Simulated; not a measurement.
# Property card for Rb2TiCl6

Rb₂TiCl₆:
```cif
data_Cl24Rb8Ti4
_chemical_formula_sum 'Rb8 Ti4 Cl24'
_space_group_name_H-M_alt 'Fm-3m'
_space_group_IT_number 225
_space_group_name_Hall '-F 4 2 3'
_cell_length_a 10.00730
_cell_length_b 10.00730
_cell_length_c 10.00730
_cell_angle_alpha 90.000
_cell_angle_beta 90.000
_cell_angle_gamma 90.000
loop_
_atom_site_label
_atom_site_type_symbol
_atom_site_symmetry_multiplicity
_atom_site_Wyckoff_symbol
_atom_site_fract_x
_atom_site_fract_y
_atom_site_fract_z
_atom_site_occupancy
Rb1 Rb 8 c 0.25000 0.25000 0.25000 1
Ti1 Ti 4 a 0.00000 0.00000 0.00000 1
Cl1 Cl 24 e 0.00000 0.00000 0.23492 1
```
(The calculation used a cell of 9 atoms; values per cell refer to that cell.)

Space group Fm-3m (No. 225); conventional cell a = 10.0073 Å, b = 10.0073 Å, c = 10.0073 Å, α = 90.00°, β = 90.00°, γ = 90.00°.

Method: r²SCAN (plane waves, PAW). Structure relaxed to zero pressure with the same functional. Other levels are named where they apply.

Cell and energy:

```
Property                                                       Value
-----------------------------------------------------  -------------
Volume per atom                                             27.84 Å³
Density                                                   2.86 g/cm³
Formation energy from the elements (no fitted shifts)  -2.05 eV/atom
```

Electronic structure:

```
Property                                                                                                                Value
---------------------------------------------------------------------  ------------------------------------------------------
Band gap                                                                                2.45 eV (smallest direct gap 2.47 eV)
Valence-band maximum                                                                                                     at Γ
Conduction-band minimum                                                                           at X (3 equivalent valleys)
Hole effective mass, band 1 of 3 at the edge                                            3.2 along [110], 2.4 along [111] (mₑ)
Hole effective mass, band 2 of 3 at the edge                           1.1 along [100], 1.6 along [110], 1.4 along [111] (mₑ)
Hole effective mass, band 3 of 3 at the edge                           1.1 along [100], 1.1 along [110], 1.4 along [111] (mₑ)
Hole effective mass with spin–orbit coupling, band 1 of 2 at the edge  3.1 along [100], 2.2 along [110], 1.9 along [111] (mₑ)
Hole effective mass with spin–orbit coupling, band 2 of 2 at the edge  1.1 along [100], 1.3 along [110], 1.4 along [111] (mₑ)
HSE06 gap on the r²SCAN cell                                                                                          3.50 eV
Gap with spin–orbit coupling                                                                                          2.43 eV
```

Mechanics:

```
Item                                  Result
----------------------------------  --------
Bulk modulus (Birch–Murnaghan fit)  14.7 GPa
Pressure derivative B′                   7.0
```

Charges:

```
Quantity                                Value
-------------  ------------------------------
Bader charges  Rb +0.89, Ti +2.12, Cl -0.65 e
```

The workflow started from a Materials Project entry (that database holds measured and hypothetical structures alike); the Crystallography Open Database files this formula in space group No. 225, but the cells were not matched. Its standing as an ambient phase is unchecked. Symmetry was held in the r²SCAN relaxation; whether a distortion lowers the energy is not shown. The run is not spin-polarised. The references are the lowest solids computed at this level, not always the standard phases (solids in place of the gases). Spin–orbit coupling is left out wherever it is not named.

Potentials: the later of the program's two PAW sets.
